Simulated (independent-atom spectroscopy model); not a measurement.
**X-ray reflectivity of TiSi₂ / Si**

Simulated: specular X-ray reflectivity by Parratt recursion with Névot-Croce roughness and Henke factors; no beam divergence or background; θ is the grazing angle of incidence, not 2θ. Photon energy 10000 eV; layers from the top.

```tsv
layer	density (g/cm³)	thickness (nm)	roughness of its top (nm)
TiSi₂	3.78	1.75	0.53
Si	2.33	substrate	0.38
```

(θ (°), log₁₀ R): (0.100, -0.01), (0.150, -0.03), (0.200, -0.79), (0.250, -1.40), (0.300, -1.76), (0.350, -2.03), (0.400, -2.25), (0.450, -2.43), (0.500, -2.59), (0.550, -2.74), (0.600, -2.88), (0.650, -3.00), (0.700, -3.13), (0.750, -3.25), (0.800, -3.36), (0.850, -3.48), (0.900, -3.60), (0.950, -3.71), (1.000, -3.83), (1.050, -3.95), (1.100, -4.07), (1.150, -4.19), (1.200, -4.31), (1.250, -4.44), (1.300, -4.58), (1.350, -4.71), (1.400, -4.86), (1.450, -5.01), (1.500, -5.16), (1.550, -5.33), (1.600, -5.50), (1.650, -5.68), (1.700, -5.88), (1.750, -6.10), (1.800, -6.34), (1.850, -6.61), (1.900, -6.93), (1.950, -7.33), (2.000, -7.86), (2.050, -8.54), (2.100, -8.36), (2.150, -7.93), (2.200, -7.68), (2.250, -7.53), (2.300, -7.44), (2.350, -7.39), (2.400, -7.37), (2.450, -7.37), (2.500, -7.38), (2.550, -7.41)

The reflectivity stays below one half from 0.2° on. Away from its ends the grid shows 1 minimum deeper than 0.02 in log₁₀ R, and log₁₀ R is -7.4 at 2.55°.
